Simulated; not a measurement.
NaI (rock salt, Fm-3m) at seven volumes, the unnamed program at the LDA level (PAW), scaled uniformly. One row is withheld.

```csv
V (Å³/atom),P (GPa),gap on the k-mesh (eV)
27.901,2.46,3.95
28.821,1.49,3.83
29.741,?,?
30.661,0.00,3.62
31.580,-0.57,3.53
32.500,-1.05,3.45
33.420,-1.46,3.37
```

Problem. Fit the shown pressures and predict the withheld one.

Solution. P = (3/2)B₀(x^(7/2) − x^(5/2))[1 + (3/4)(B′ − 4)(x − 1)] with x = (V₀/V)^(2/3). Least squares on the six rows gives V₀ = 30.662 Å³/atom, B₀ = 20.8 GPa, B′ = 4.78. At V = 29.741, x = 1.0205 and P = 0.68 GPa. The run itself gave 0.68 GPa.

Problem. Do the same for the gap.

Solution. A parabola in y = ln(V/V₀) gives E_g = 3.62 + (-3.2)y + (3)y² eV; at y = -0.0305 that is 3.72 eV. The run gave 3.72 eV.

The cell was relaxed with LDA under the symmetry of its start; phonons on a q-mesh show no instability. Spin–orbit coupling is left out wherever it is not named.

Potentials: the later of the program's two PAW sets.
